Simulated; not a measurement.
Values for one crystal, relaxed and computed with an electronic-structure code at the PBEsol level (PAW); other levels are named.

```yaml
volume_per_atom: 12.59 Å³
electronic_character: metallic (no gap)
Young's modulus: 263 GPa
mechanical_stability: stable (all eigenvalues of C positive)
Gap with spin–orbit coupling: none (metallic)
Density of states at the Fermi level: 0.61 states/eV per atom (mean over ±0.08 eV)
Bulk modulus (Birch–Murnaghan fit): 236 GPa
```

Problem. Pick the material that matches.
(A) InMo2N, P6_3/mmc (In on 2d, Mo on 4f, N on 2a)
(B) MoN, rock salt
(C) SiMo2C, P6_3/mmc (Si on 2d, Mo on 4f, C on 2a)
(D) Ti3AlC, anti-perovskite

Solution. C, SiMo2C, P6_3/mmc (Si on 2d, Mo on 4f, C on 2a)

The start of the workflow was typed in or built on a structure type; neither database checked (COD, Materials Project) lists it. Its standing as an ambient phase is unchecked. The cell was relaxed with PBEsol under the symmetry of its start; whether a distortion lowers the energy is not shown. No spin polarisation was allowed. Spin–orbit coupling is left out wherever it is not named.

Potentials: the earlier of the program's two PAW sets. The files were generated under PBE; for other functionals the program regenerates the frozen cores, and for LDA and PBEsol the local potential too.
